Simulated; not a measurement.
Input:

Input:
```yaml
crystal:
  lattice:
    - [0.0, 3.713119637, 3.713119637]
    - [3.713119637, 0.0, 3.713119637]
    - [3.713119637, 3.713119637, 0.0]
  atoms:
    - { symbol: Ir, position: [0.125, 0.125, 0.125] }
    - { symbol: Ir, position: [0.625, 0.125, 0.125] }
    - { symbol: Ir, position: [0.125, 0.125, 0.625] }
    - { symbol: Ir, position: [0.125, 0.625, 0.125] }
    - { symbol: Lu, position: [0.5, 0.5, 0.5] }
    - { symbol: Lu, position: [0.75, 0.75, 0.75] }
kpoints:
  mp_grid: { grid: [7, 7, 7] }
  band_path:
    path:
      - [[0.0, 0.0, 0.0], [0.5, 0.0, 0.5], [0.625, 0.25, 0.625]]  # Γ-X-U
      - [[0.375, 0.375, 0.75], [0.0, 0.0, 0.0], [0.5, 0.5, 0.5], [0.5, 0.25, 0.75], [0.5, 0.0, 0.5]]  # K-Γ-L-W-X
    npoints: 12
basis: { xc_grid: 2 }
hamiltonian:
  xc: pbesol
  pseudopotentials: { kind: paw }
magnetization: { noncollinear: true, spin_orbit: true }
scf:
  n_extra_bands: 12
  convergence: { dr2_threshold: 0.0000000001 }
  occupations: { method: gaussian, width: 0.05 }
output: { eigenvalues: true }
```

Output (shortened):

```
Pseudopotential: Ir, paw_fr, valence charge 17
Pseudopotential: Lu, paw_fr, valence charge 25
Functional definition: PBEsol
non-collinear run that drives no moment, with spin-orbit …
Crystal: 6 atoms, lattice volume = 102.387 Å³
Basis set: ecut = 420 eV, 1989 PW (Γ), exchange–correlation on 72×72×72 points (8 copies of the dense FFT grid, shifted against one another)
Bands: 130, of which v1, the nominal top of the filled ones, is band 118 counted from 1 (117 counted from 0)
Symmetry: 48 space group operations + 48 with time reversal
k-points: 20 of 343
Projection manifold: j_resolved (fully-relativistic pseudo-atomic orbitals)
SCF iter   1: F=—  HF=-76595.897785 eV  |F-HF|=—  |Δ(HF+E_count)|=         —  Δρ=2.05e-1  dr2=1.11e2  dr2_m=0.00e0 (ungated)  ethr=3.10e-3  |M|=0.00e0 ∫|m|=0.00e0 μB  |m|>n=0.0e0 m-floor=0.0e0 τ_xc=0.0e0  β_m=0.30  ⟨swp⟩=6.2  Hψ=6949  notcnv=0
preconditioner: auto → Kerker (q_TF=auto, 2.794 Å⁻¹)
spin=Noncollinear: Kerker preconditioning applied to the charge; magnetization (m_x, m_y, m_z) channels mix plain (no charge-response kernel on spin).
SCF iter   2: F=—  HF=-76584.647964 eV  |F-HF|=—  |Δ(HF+E_count)|=    1.12e1  Δρ=7.51e-2  dr2=1.43e1  dr2_m=0.00e0 (ungated)  ethr=3.10e-3  |M|=0.00e0 ∫|m|=0.00e0 μB  |m|>n=0.0e0 m-floor=0.0e0 τ_xc=0.0e0  β_m=0.37  ⟨swp⟩=4.8  Hψ=3630  notcnv=0  defer=80
preconditioner: auto → Resta (q_TF=auto, 2.794 Å⁻¹)
spin=Noncollinear: Resta preconditioning applied to the charge; magnetization (m_x, m_y, m_z) channels mix plain (no charge-response kernel on spin).
SCF iter   3: F=—  HF=-76582.532957 eV  |F-HF|=—  |Δ(HF+E_count)|=    2.12e0  Δρ=2.81e-2  dr2=1.13e0  dr2_m=0.00e0 (ungated)  ethr=3.10e-3  |M|=0.00e0 ∫|m|=0.00e0 μB  |m|>n=0.0e0 m-floor=0.0e0 τ_xc=0.0e0  β_m=0.37  ⟨swp⟩=3.7  Hψ=2384  notcnv=0  defer=84
SCF iter   4: F=—  HF=-76582.377304 eV  |F-HF|=—  |Δ(HF+E_count)|=   1.56e-1  Δρ=1.49e-2  dr2=2.26e-1  dr2_m=0.00e0 (ungated)  ethr=9.54e-4  |M|=0.00e0 ∫|m|=0.00e0 μB  |m|>n=0.0e0 m-floor=0.0e0 τ_xc=0.0e0  β_m=0.64  ⟨swp⟩=3.8  Hψ=2647  notcnv=0  defer=104
SCF iter   5: F=—  HF=-76582.414563 eV  |F-HF|=—  |Δ(HF+E_count)|=   3.73e-2  Δρ=4.77e-3  dr2=3.19e-2  dr2_m=0.00e0 (ungated)  ethr=1.92e-4  |M|=0.00e0 ∫|m|=0.00e0 μB  |m|>n=0.0e0 m-floor=0.0e0 τ_xc=0.0e0  β_m=0.77  ⟨swp⟩=3.7  Hψ=3814  notcnv=0  defer=118
SCF iter   6: F=—  HF=-76582.412227 eV  |F-HF|=—  |Δ(HF+E_count)|=   2.34e-3  Δρ=1.70e-3  dr2=1.83e-3  dr2_m=0.00e0 (ungated)  ethr=2.70e-5  |M|=0.00e0 ∫|m|=0.00e0 μB  |m|>n=0.0e0 m-floor=0.0e0 τ_xc=0.0e0  β_m=0.89  ⟨swp⟩=2.0  Hψ=2392  notcnv=0  defer=118
SCF iter   7: F=—  HF=-76582.411673 eV  |F-HF|=—  |Δ(HF+E_count)|=   5.54e-4  Δρ=2.47e-4  dr2=1.17e-4  dr2_m=0.00e0 (ungated)  ethr=1.55e-6  |M|=0.00e0 ∫|m|=0.00e0 μB  |m|>n=0.0e0 m-floor=0.0e0 τ_xc=0.0e0  β_m=0.94  ⟨swp⟩=2.9  Hψ=2567  notcnv=0  defer=118
SCF iter   8: F=—  HF=-76582.411692 eV  |F-HF|=—  |Δ(HF+E_count)|=   1.94e-5  Δρ=7.65e-5  dr2=5.84e-6  dr2_m=0.00e0 (ungated)  ethr=9.92e-8  |M|=0.00e0 ∫|m|=0.00e0 μB  |m|>n=0.0e0 m-floor=0.0e0 τ_xc=0.0e0  β_m=0.97  ⟨swp⟩=2.6  Hψ=2487  notcnv=0  defer=118
SCF iter  12: F=-76582.411521 eV  HF=-76582.411521 eV  |F-HF|=7.28e-11  |Δ(HF+E_count)|=  4.22e-10  Δρ=2.94e-7  dr2=6.71e-11  dr2_m=0.00e0 (ungated)  ethr=1.00e-12  |M|=0.00e0 ∫|m|=0.00e0 μB  |m|>n=0.0e0 m-floor=0.0e0 τ_xc=0.0e0  ⟨swp⟩=14.2  Hψ=8683  notcnv=0
SCF 1 converged in 12 iterations: F = -76582.411521 eV  dr2 = 6.71e-11
NSCF: frozen V_eff on 74 k-points
SCF converged after 12 iterations
Magnetization: |M| = 0.0000 μB,  M = (+0.0000, +0.0000, +0.0000) μB
Absolute magnetization: 0.0000 μB (∫|m|)
  site 0: m = (+0.0000, +0.0000, +0.0000) μB, |m| = 0.0000 μB  (R = 1.08 Å)
  site 1: m = (+0.0000, +0.0000, +0.0000) μB, |m| = 0.0000 μB  (R = 1.08 Å)
  site 2: m = (+0.0000, +0.0000, +0.0000) μB, |m| = 0.0000 μB  (R = 1.08 Å)
  site 3: m = (+0.0000, +0.0000, +0.0000) μB, |m| = 0.0000 μB  (R = 1.08 Å)
  site 4: m = (+0.0000, +0.0000, +0.0000) μB, |m| = 0.0000 μB  (R = 1.27 Å)
  site 5: m = (+0.0000, +0.0000, +0.0000) μB, |m| = 0.0000 μB  (R = 1.27 Å)
Free energy (F): -76582.411521 eV
Harris-Foulkes:  -76582.411521 eV  (|F-HF|=7.28e-11)
Internal energy: -76582.405956 eV  (E = F + TS)
E sigma→0 (E₀):  -76582.408739 eV
Entropy (-TS):   -0.005565 eV (-0.927 meV/atom)
Fermi energy:    21.812493 eV
--- Per-component energies (eV) ---
  E_band       = -173.556698
  E_kinetic    = 3334.947597
  E_local      = -16468.395211  (includes V_loc(G=0)·N_el)
  E_nonlocal   = 1433.651341
  E_hartree    = 6737.242693
  E_xc         = -1501.559282
  E_vxc        = -1717.857789  (∫ρ·V_xc dr)
  E_paw        = -50999.010751  (= ΣΔE_a)
  E_vpaw       = -230.388809  (= ΣTr[D̂ρ^β])
  E_aug_tail   = 0.000339  (compensation charges beyond the density's cutoff)
  E_ewald      = -19122.758290
  E_core_change = 3.475608  (= ΣΔE_core)
  E_smearing   = -0.005565  (= −TS)
  E_closure    = 0.000000  (closes the sum)
  Σ components = -76582.411521   (vs F -76582.411521, Δ=0.00e0)
  [band-id]    e_kinetic+e_local+e_nonlocal+2·e_hartree+e_vxc+e_vpaw+e_augmentation_tail = -173.557148   (vs E_band -173.556698, Δ=-4.50e-4)
--- Band table (eV; the first three rows and the last of 20) ---
  k-point 0: bands = ["-70.2022", "-70.2022", "-70.1313", "-70.1313", "-70.1313", "-70.1313", "-70.1313", "-70.1313", "-37.1424", "-37.1424", "-37.1307", "-37.1307", "-37.1307", "-37.1307", "-36.9531", "-36.9531", "-33.8315", "-33.8315", "-33.7786", …
  k-point 1: bands = ["-70.1996", "-70.1996", "-70.1339", "-70.1339", "-70.1313", "-70.1313", "-70.1313", "-70.1313", "-37.1403", "-37.1403", "-37.1306", "-37.1306", "-37.1257", "-37.1257", "-36.9597", "-36.9597", "-33.8295", "-33.8295", "-33.7806", …
  k-point 2: bands = ["-70.1929", "-70.1929", "-70.1407", "-70.1407", "-70.1313", "-70.1313", "-70.1313", "-70.1313", "-37.1384", "-37.1384", "-37.1305", "-37.1305", "-37.1094", "-37.1094", "-36.9769", "-36.9769", "-33.8244", "-33.8244", "-33.7856", …
  k-point 19: bands = ["-70.1717", "-70.1717", "-70.1619", "-70.1619", "-70.1313", "-70.1313", "-70.1313", "-70.1313", "-37.1351", "-37.1351", "-37.1316", "-37.1316", "-37.0557", "-37.0557", "-37.0307", "-37.0307", "-33.8087", "-33.8087", "-33.8014", …
```

Cost: roughly 7 core-minutes on shared cores.

Space group Fd-3m (cubic Laves (MgCu2 type)). The workflow started from an entry of the Crystallography Open Database (COD). Its standing as an ambient phase is unchecked. The PBEsol relaxation kept the symmetry of its start; whether a distortion lowers the energy is not shown. The run is not spin-polarised.

Potentials: the later of the program's two PAW sets.

The program is a plane-wave DFT code.
